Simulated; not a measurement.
HfO2 (rutile, P4_2/mnm) under volume change, HSE06 (plane waves, PAW), shape and atoms relaxed at each volume.

```tsv
V (Å³/atom)	E − E(relaxed) (meV/atom)	P (GPa)	gap on the k-mesh (eV)
11.456	83.8	25.70	6.03
11.833	35.2	15.76	5.89
12.211	8.3	7.26	5.76
12.589	0.0	0.01	5.65
12.966	?	?	?
13.344	28.2	-11.33	5.48
13.722	?	?	?
```

### Question
What belongs in the gaps?

### Answer

- 12.966, E − E(relaxed) (meV/atom): 7.4
- 12.966, P (GPa): -6.16
- 12.966, gap on the k-mesh (eV): 5.55
- 13.722, E − E(relaxed) (meV/atom): 60.1
- 13.722, P (GPa): -15.64
- 13.722, gap on the k-mesh (eV): 5.42

### Question
What does a third-order Birch–Murnaghan fit give for V₀, B₀ and B′?

### Answer
V₀ = 12.59 Å³/atom, B₀ = 221 GPa, B′ = 4.5.

### Question
How does the gap respond to pressure near equilibrium?

### Answer
dE_g/d ln V ≈ -3.3 eV, so dE_g/dP = −(dE_g/d ln V)/B₀ ≈ 15 meV/GPa (for the gap sampled on this mesh).

The first step of the workflow began from a Materials Project structure, measured or hypothetical; the Crystallography Open Database copy checked does not list it. It is not the phase usual at ambient conditions, which is monoclinic (P2_1/c, space group No. 14). Symmetry was held in the HSE06 relaxation; its stability against distortions is not shown here. The run is not spin-polarised. Scalar-relativistic: spin–orbit coupling is off unless named, which matters more the heavier the elements.

Potentials: the earlier of the program's two PAW sets. The files were generated under PBE; for other functionals the program regenerates the frozen cores, and for LDA and PBEsol the local potential too.
